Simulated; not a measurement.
An input:

Input:
```yaml
crystal:
  lattice:
    - [0.0, 3.182, 3.182]
    - [3.182, 0.0, 3.182]
    - [3.182, 3.182, 0.0]
  atoms:
    - { symbol: Pt, position: [0.0, 0.0, 0.0] }
    - { symbol: In, position: [0.25, 0.25, 0.25] }
    - { symbol: In, position: [0.75, 0.75, 0.75] }
kpoints:
  mp_grid: { grid: [9, 9, 9] }
basis: { xc_grid: 2 }
hamiltonian:
  xc: pbesol
  pseudopotentials: { kind: paw }
scf:
  occupations: { method: gaussian, width: 0.1 }
relax:
  f_tol: 0.02
  max_steps: 150
  cell: {}
output: { eigenvalues: true }
```

How many symmetry operations and irreducible k-points will the run report?

48 operations, 35 of 729 k-points.

With a cutoff of 420 eV, how many plane waves at Γ?

1243.

It took about 20 core-seconds (a rough figure) on shared server cores.

Space group Fm-3m (fluorite or antifluorite type). The workflow started from an entry of the Crystallography Open Database (COD). Its standing as an ambient phase is unchecked. The cell was relaxed with PBEsol under the symmetry of its start; whether a distortion lowers the energy is not shown. No spin polarisation was allowed. Scalar-relativistic: spin–orbit coupling is off unless named, which matters more the heavier the elements.

Potentials: the later of the program's two PAW sets.

The program is a plane-wave DFT code.
